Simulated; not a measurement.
All numbers below come from DFT PBE, scalar-relativistic, plane waves, PAW. Cutoff 420 eV, Γ-centred meshes of about 0.25 Å⁻¹ or finer for metals and 0.3 Å⁻¹ for insulators (2π included), Gaussian smearing. Collinear spin where magnetic atoms keep a moment.

A search for InCu3O3 relaxed 24 candidates briefly (structure types from databases with the species swapped, cells proposed by chemical analogy and random cells on Wyckoff sites, of up to 14 atoms) and refined the best few, then tested the leader with phonons.

The zero of energy is the elements' standard structures at the same level (O₂ as a molecule); no fitted shifts are applied.

Question: What did the search find?

Answer: Space group R-3c (No. 167), trigonal, a = 6.395 Å, c = 15.178 Å. Around In lie 6 O at 2.31 Å; around Cu lie 2 O at 1.88 Å; O is surrounded by 2 Cu at 1.88 Å and 2 In at 2.31 Å. It came from a cell proposed by chemical analogy (R-3c). The next of the refined candidates lies 12 meV/atom higher, a margin that mesh noise or the functional's error could turn. Its energy over the elements is −0.63 eV/atom, and it has no gap on the mesh, with no moments. A soft mode of 21i cm⁻¹ leaves its stability open.

```yaml
crystal:
  lattice:
    - [3.19753, 1.84609, 5.05925]
    - [-3.19753, 1.84609, 5.05925]
    - [0.00000, -3.69219, 5.05925]
  atoms:
    - { symbol: In, position: [0.50000, 0.50000, 0.50000] }
    - { symbol: In, position: [0.00000, 0.00000, 0.00000] }
    - { symbol: Cu, position: [0.50000, 0.00000, 0.00000] }
    - { symbol: Cu, position: [0.50000, 0.50000, 0.00000] }
    - { symbol: Cu, position: [0.00000, 0.00000, 0.50000] }
    - { symbol: Cu, position: [0.50000, 0.00000, 0.50000] }
    - { symbol: Cu, position: [0.00000, 0.50000, 0.50000] }
    - { symbol: Cu, position: [0.00000, 0.50000, 0.00000] }
    - { symbol: O, position: [0.33696, 0.75000, 0.16304] }
    - { symbol: O, position: [0.66304, 0.25000, 0.83696] }
    - { symbol: O, position: [0.75000, 0.16304, 0.33696] }
    - { symbol: O, position: [0.25000, 0.83696, 0.66304] }
    - { symbol: O, position: [0.83696, 0.66304, 0.25000] }
    - { symbol: O, position: [0.16304, 0.33696, 0.75000] }
```

It is the lowest that this search found, not a proven ground state; larger cells weren't tried, and a mixture of other phases may lie lower. The zero gap may come from the functional, which often closes small gaps. No Hubbard U is applied to the 3d shell of Cu. The runs of the search kept here took about 240 CPU minutes on Intel(R) Xeon(R) Platinum 8259CL CPU @ 2.50GHz (Skylake/Cascade Lake), a shared host. Some candidate types were left out of the draw beforehand, so a known form may be missing.
